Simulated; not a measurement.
Nb$_{3}$Sn:
```yaml
crystal:
  lattice:
    - [0.00000, 3.31647, 3.31647]
    - [3.31647, 0.00000, 3.31647]
    - [3.31647, 3.31647, 0.00000]
  atoms:
    - { symbol: Sn, position: [0.00000, 0.00000, 0.00000] }
    - { symbol: Nb, position: [0.50000, 0.50000, 0.50000] }
    - { symbol: Nb, position: [0.25000, 0.25000, 0.25000] }
    - { symbol: Nb, position: [0.75000, 0.75000, 0.75000] }
```

Relaxed with PBEsol. Special points in fractions of this cell's reciprocal vectors: Γ (0.000, 0.000, 0.000); X (0.500, 0.000, 0.500); U (0.625, 0.250, 0.625); K (0.375, 0.375, 0.750); L (0.500, 0.500, 0.500); W (0.500, 0.250, 0.750).

Problem. List the band energies nearest the Fermi level at these points for the unnamed program at the PBEsol with spin–orbit coupling level (PAW).

Solution. In eV from the Fermi level; about four levels below and three above (degenerate sets whole), none deeper than 8.9 eV; points with the same levels are listed once.

| k | below | above |
|---|---|---|
| Γ | -0.79 -0.79 -0.79 -0.79 | 1.62 1.62 2.33 2.33 2.33 2.33 |
| X | -1.41 -1.41 -1.40 -1.40 | 0.23 0.23 0.69 0.69 |
| U | -1.04 -1.04 -0.71 -0.71 | 0.20 0.20 0.26 0.26 |
| L | -0.72 -0.72 -0.69 -0.69 | 0.17 0.17 0.32 0.32 0.32 0.32 |
| W | -0.34 -0.34 -0.29 -0.29 | 0.36 0.36 1.18 1.18 |

Space group Fm-3m. The cell is a constructed one: a structure type filled with these elements; neither database checked (COD, Materials Project) lists it. It is not the phase usual at ambient conditions (space group No. 223). Symmetry was held in the PBEsol relaxation. At this level the phase is mechanically unstable. No spin polarisation was allowed.

Potentials: the earlier of the program's two PAW sets. The files were generated under PBE; for other functionals the program regenerates the frozen cores, and for LDA and PBEsol the local potential too.
